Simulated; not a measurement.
Input:

Input:
```yaml
crystal:
  lattice:
    - [1.3631961663, 0.7870416736, 8.6678885388]
    - [-1.3631961663, 0.7870416736, 8.6678885388]
    - [0.0, -1.5740833472, 8.6678885388]
  atoms:
    - { symbol: Cr, position: [0.6226913461, 0.6226913461, 0.6226913461] }
    - { symbol: Cr, position: [0.3773086539, 0.3773086539, 0.3773086539] }
    - { symbol: Rh, position: [0.1220547229, 0.1220547229, 0.1220547229] }
    - { symbol: Rh, position: [0.8779452771, 0.8779452771, 0.8779452771] }
    - { symbol: C, position: [0.0, 0.0, 0.0] }
kpoints:
  mp_grid: { grid: [17, 17, 17] }
  band_path:
    path:
      - [[0.0, 0.0, 0.0], [0.5, 0.5, 0.5], [0.8278369431, 0.1721630569, 0.5]]  # Γ-T-H_2
      - [[0.5, -0.1721630569, 0.1721630569], [0.5, 0.0, 0.0], [0.0, 0.0, 0.0], [0.3360815285, -0.3360815285, 0.0]]  # H_0-L-Γ-S_0
      - [[0.6639184715, 0.0, 0.3360815285], [0.5, 0.0, 0.5], [0.0, 0.0, 0.0]]  # S_2-F-Γ
    npoints: 16
hamiltonian:
  xc: r2scan
  pseudopotentials: { kind: paw }
scf:
  n_extra_bands: 10
  convergence: { dr2_threshold: 0.0000000001 }
  occupations: { method: gaussian, width: 0.05 }
checkpoint: { write: metal.run }
output:
  forces: true
  stress: true
  eigenvalues: true
  cutoff_correction: 700 eV
  dos:
    e_range: [-15.0, 12.0]
    de: 0.05
    nscf_kmesh: { grid: [26, 26, 26] }
    projected: { site_lists: { cell: [C, Cr, Rh] } }
```

Output (shortened):

```
basis.fft_grid_basis auto: the FFT boxes are laid along the combinations [[1, 0, -1], [0, 1, -1], [0, 0, 1]] of the cell's own vectors, 2.726, 2.726 and 8.810 …
Pseudopotential: Cr, paw, valence charge 14
Pseudopotential: Rh, paw, valence charge 17
Pseudopotential: C, paw, valence charge 4
Functional definition: r2SCAN
Crystal: 5 atoms, lattice volume = 55.798 Å³
Basis set: ecut = 500 eV, 1387 PW (Γ), FFT grids on a1−a3, a2−a3, a3, exchange–correlation on 80×80×288 points (64 copies of the dense FFT grid, shifted against one another)
Bands: 43, of which v1, the nominal top of the filled ones, is band 33 counted from 1 (32 counted from 0)
Symmetry: 12 space group operations
Space group: R-3m (ITA 166), of the structure as read, at distance tolerance 3.8e-5 Å
k-points: 489 of 4913
SCF iter   1: F=—  HF=-19847.764988 eV  |F-HF|=—  |Δ(HF+E_count)|=         —  Δρ=4.21e-2  dr2=3.21e0  dr2_τ=2.18e-1  ethr=1.77e-3  ⟨swp⟩=6.0  Hψ=74191  notcnv=0  defer=172
preconditioner: auto → Kerker (q_TF=auto, 2.806 Å⁻¹)
SCF iter   2: F=—  HF=-19848.006890 eV  |F-HF|=—  |Δ(HF+E_count)|=   2.42e-1  Δρ=8.48e-2  dr2=9.60e0  dr2_τ=2.74e-1  ethr=1.77e-3  ⟨swp⟩=2.5  Hψ=36368  notcnv=0  defer=1209  recentre
SCF iter   3: F=—  HF=-19847.719957 eV  |F-HF|=—  |Δ(HF+E_count)|=   2.87e-1  Δρ=9.02e-3  dr2=1.09e-1  dr2_τ=1.33e-3  ethr=1.77e-3  ⟨swp⟩=2.0  Hψ=28402  notcnv=0  defer=1209
SCF iter   4: F=—  HF=-19847.722637 eV  |F-HF|=—  |Δ(HF+E_count)|=   2.68e-3  Δρ=6.38e-3  dr2=3.84e-2  dr2_τ=1.31e-3  ethr=1.65e-4  ⟨swp⟩=2.0  Hψ=28434  notcnv=0  defer=1211
SCF iter   5: F=—  HF=-19847.720830 eV  |F-HF|=—  |Δ(HF+E_count)|=   1.81e-3  Δρ=1.27e-3  dr2=8.25e-4  dr2_τ=4.45e-5  ethr=5.82e-5  ⟨swp⟩=2.0  Hψ=25491  notcnv=0  defer=1211
SCF iter   6: F=—  HF=-19847.720821 eV  |F-HF|=—  |Δ(HF+E_count)|=   8.43e-6  Δρ=8.10e-4  dr2=1.51e-3  dr2_τ=2.34e-5  ethr=1.25e-6  ⟨swp⟩=2.0  Hψ=27880  notcnv=0  defer=1211
SCF iter   7: F=—  HF=-19847.720810 eV  |F-HF|=—  |Δ(HF+E_count)|=   1.10e-5  Δρ=4.83e-4  dr2=3.35e-4  dr2_τ=4.13e-6  ethr=1.25e-6  ⟨swp⟩=1.4  Hψ=20083  notcnv=0  defer=1211
SCF iter   8: F=—  HF=-19847.720797 eV  |F-HF|=—  |Δ(HF+E_count)|=   1.32e-5  Δρ=9.47e-5  dr2=1.54e-5  dr2_τ=1.63e-7  ethr=5.08e-7  ⟨swp⟩=1.3  Hψ=20063  notcnv=0  defer=1211
SCF iter  14: F=-19847.720814 eV  HF=-19847.720814 eV  |F-HF|=2.91e-11  |Δ(HF+E_count)|=  2.55e-11  Δρ=1.84e-7  dr2=3.20e-11  dr2_τ=6.02e-13  ethr=1.00e-12  ⟨swp⟩=9.0  Hψ=73946  notcnv=0
SCF 1 converged in 14 iterations: F = -19847.720814 eV  dr2 = 3.20e-11
NSCF: frozen V_eff on 115 k-points
NSCF: frozen V_eff on 1652 k-points
WARN: pass on a band path, mesh or list of k-points …
SCF converged after 14 iterations
Free energy (F): -19847.720814 eV
Harris-Foulkes:  -19847.720814 eV  (|F-HF|=2.91e-11)
Internal energy: -19847.717361 eV  (E = F + TS)
E sigma→0 (E₀):  -19847.719088 eV
Entropy (-TS):   -0.003452 eV (-0.690 meV/atom)
Estimated correction to a cutoff of 700 eV: -0.007759 eV
Fermi energy:    20.365104 eV
--- Per-component energies (eV) ---
  E_band       = -526.712883
  E_kinetic    = 1927.436002
  E_local      = -5680.296301  (includes V_loc(G=0)·N_el)
  E_nonlocal   = 894.212850
  E_hartree    = 2203.725691
  E_xc         = -758.765418
  E_vxc        = -1098.134414  (∫ρ·V_xc dr)
  E_paw        = -9713.259411  (= ΣΔE_a)
  E_vpaw       = -1048.947983  (= ΣTr[D̂ρ^β])
  E_aug_tail   = 0.001765  (compensation charges beyond the density's cutoff)
  E_vtau       = 71.563973  (kinetic-family band-sum trace: ∫τ·v_τ [+ j·A + Jᵃ·Aᵃ] dr)
  E_ewald      = -8719.463192
  E_core_change = -1.309347  (= ΣΔE_core)
  E_smearing   = -0.003452  (= −TS)
  E_closure    = 0.000000  (closes the sum)
  Σ components = -19847.720814   (vs F -19847.720814, Δ=0.00e0)
  [band-id]    e_kinetic+e_local+e_nonlocal+2·e_hartree+e_vxc+e_vpaw+e_augmentation_tail+e_vtau = -526.712726   (vs E_band -526.712883, Δ=1.58e-4)
--- Forces (eV/Å), atoms counted from 1 ---
  atom   1  Cr     0.00000000     0.00000000     0.00240876
  atom   2  Cr     0.00000000     0.00000000    -0.00240876
  atom   3  Rh     0.00000000     0.00000000     0.00037803
  atom   4  Rh     0.00000000     0.00000000    -0.00037803
  atom   5  C      0.00000000     0.00000000     0.00000000
  max |Σ_I F_I| component: 1.08e-19 eV/Å
--- Stress (GPa, compression-positive) ---
       -0.012080       0.000000       0.000000
        0.000000      -0.012080       0.000000
        0.000000       0.000000      -0.016223
  P = ⅓ Tr σ = -0.0135 GPa (-0.135 kbar)
--- Band table (eV; the first three rows and the last of 489) ---
  k-point 0: bands = ["-60.5921", "-60.5568", "-54.5856", "-54.5460", "-27.8259", "-27.5678", "-27.3782", "-27.3782", "-27.3464", "-27.3464", "-24.8877", "-24.6210", "-24.4922", "-24.4922", "-24.4693", "-24.4693", "5.6966", "12.4424", "13.2914", "14.3770", …
  k-point 1: bands = ["-60.5895", "-60.5547", "-54.5833", "-54.5442", "-27.8215", "-27.5684", "-27.3949", "-27.3830", "-27.3643", "-27.3502", "-24.8846", "-24.6215", "-24.5062", "-24.4966", "-24.4819", "-24.4714", "5.7626", "12.5354", "13.4046", "14.4827", …
  k-point 2: bands = ["-60.5821", "-60.5489", "-54.5766", "-54.5393", "-27.8087", "-27.5719", "-27.4409", "-27.4151", "-27.3966", "-27.3611", "-24.8759", "-24.6239", "-24.5449", "-24.5175", "-24.5086", "-24.4777", "5.9546", "12.8022", "13.7202", "14.7756", …
  k-point 488: bands = ["-60.5895", "-60.5547", "-54.5833", "-54.5442", "-27.8204", "-27.5697", "-27.3949", "-27.3830", "-27.3643", "-27.3502", "-24.8825", "-24.6233", "-24.5062", "-24.4965", "-24.4818", "-24.4714", "5.7681", "12.2189", "13.8864", "14.4542", …
```

Cost: about 6 core-minutes (a rough figure) on shared cores.

The workflow started from a Materials Project entry (that database holds measured and hypothetical structures alike); the Crystallography Open Database copy checked does not list it. Its standing as an ambient phase is unchecked. Symmetry was held in the r²SCAN relaxation; its stability against distortions is not shown here. No spin polarisation was allowed. Scalar-relativistic: spin–orbit coupling is off unless named, which matters more the heavier the elements.

Potentials: the later of the program's two PAW sets.

The program is a plane-wave DFT code.
